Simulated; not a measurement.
MgF$_{2}$ (rutile, P4_2/mnm) at seven volumes, plane-wave PAW PBE, shape and atoms relaxed at each. One row is withheld.

```tsv
V (Å³/atom)	P (GPa)	gap on the k-mesh (eV)
10.352	10.65	7.48
10.693	?	?
11.034	3.00	7.04
11.376	0.02	6.84
11.717	-2.49	6.65
12.058	-4.59	6.48
12.399	-6.33	6.32
```

Question: Fit the shown pressures and predict the withheld one.

Answer: P = (3/2)B₀(x^(7/2) − x^(5/2))[1 + (3/4)(B′ − 4)(x − 1)] with x = (V₀/V)^(2/3). Least squares on the six rows gives V₀ = 11.378 Å³/atom, B₀ = 90.3 GPa, B′ = 4.68. At V = 10.693, x = 1.0423 and P = 6.49 GPa. The run itself gave 6.51 GPa.

Question: Do the same for the gap.

Answer: A parabola in y = ln(V/V₀) gives E_g = 6.84 + (-6.4)y + (4)y² eV; at y = -0.0621 that is 7.25 eV. The run gave 7.25 eV.

The PBE relaxation kept the symmetry of its start.

Potentials: the later of the program's two PAW sets.
